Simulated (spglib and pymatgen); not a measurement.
# ZrSe₂ structure problem

Given:

```yaml
crystal:
  lattice:
    - [3.81115, 0.00000, 0.00000]
    - [-1.90558, 3.30055, 0.00000]
    - [0.00000, 0.00000, 6.39991]
  atoms:
    - { symbol: Zr, position: [0.00000, 0.00000, 0.00000] }
    - { symbol: Se, position: [0.66667, 0.33333, 0.75588] }
    - { symbol: Se, position: [0.33333, 0.66667, 0.24412] }
```

**Question.** Find the space group, the conventional cell and the occupied Wyckoff positions.

**Answer.** Trigonal, point group -3m, Pearson symbol hP3, CdI2 type structure; the primitive cell holds 3 atoms. Sites, in one of the equivalent choices of origin:

Space group P-3m1 (No. 164); a = b = 3.8112 Å, c = 6.3999 Å, α = β = 90.00°, γ = 120.00°

```tsv
atom	site	symmetry	x	y	z
Zr	1a	-3m.	0.0000	0.0000	0.0000
Se	2d	3m.	0.3333	0.6667	0.2441
```

The structure is the DFT-relaxed one (GGA, GGA+U or r2SCAN) of Materials Project entry mp-2076. Worked out with spglib and pymatgen to 0.01 Å.
